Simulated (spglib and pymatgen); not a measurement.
Space group I4/mmm (No. 139); a = 4.161 Å, b = 4.161 Å, c = 13.556 Å, α = 90.00°, β = 90.00°, γ = 90.00°

```
atom  site  symmetry       x       y       z
----  ----  --------  ------  ------  ------
Ba      4e       4mm  0.0000  0.0000  0.3526
Hf      2a     4/mmm  0.0000  0.0000  0.0000
O       4c      mmm.  0.0000  0.5000  0.0000
O       4e       4mm  0.0000  0.0000  0.1546
```

All O atoms are moved by 0.15 Å along [110], the rest is kept.

Task: Give the symmetry of the changed crystal and its independent sites.

Result: Orthorhombic, point group mm2 (order 4, from 16), Pearson symbol oF28. (No energy is implied.) Sites in one of the equivalent settings:

Space group Fmm2 (No. 42); a = c = 5.8840 Å, b = 13.5558 Å, α = β = γ = 90.00°

```
atom  site  symmetry       x       y       z
----  ----  --------  ------  ------  ------
Ba      8c       m..  0.0000  0.3526  0.0000
Hf      4a       mm2  0.0000  0.0000  0.0000
O       8d       .m.  0.2500  0.0000  0.2755
O       8c       m..  0.0000  0.1546  0.0255
```

Structure: Materials Project mp-754363, relaxed with DFT. Analysis: spglib and pymatgen, 0.01 Å.
